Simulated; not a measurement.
Q: Name crystals whose computed values (PBEsol (plane waves, PAW)) fall in these windows: electron conductivity mass (mₑ) 1.8 to 2.1; gap (eV) 0.76 to 0.91.

A: 

| crystal | electron conductivity mass (mₑ) | gap (eV) |
|---|---|---|
| FeBiO3, Ima2 (Bi on 4b, Fe on 4a, O on 8c, O on 4b) | 2.0 | 0.84 |
Others may fit too.

Spin orders computed, not proven ground states: FeBiO3, Ima2 (Bi on 4b, Fe on 4a, O on 8c, O on 4b) antiferromagnetic. Typed or built starts, not in the databases checked: FeBiO3, Ima2 (Bi on 4b, Fe on 4a, O on 8c, O on 4b). Not the usual ambient phase: FeBiO3, Ima2 (Bi on 4b, Fe on 4a, O on 8c, O on 4b). The cell was relaxed under the symmetry of its start. No Hubbard U is applied. Scalar-relativistic: spin–orbit coupling is off unless named, which matters more the heavier the elements.

Potentials: the earlier of the program's two PAW sets. The files were generated under PBE; for other functionals the program regenerates the frozen cores, and for LDA and PBEsol the local potential too.
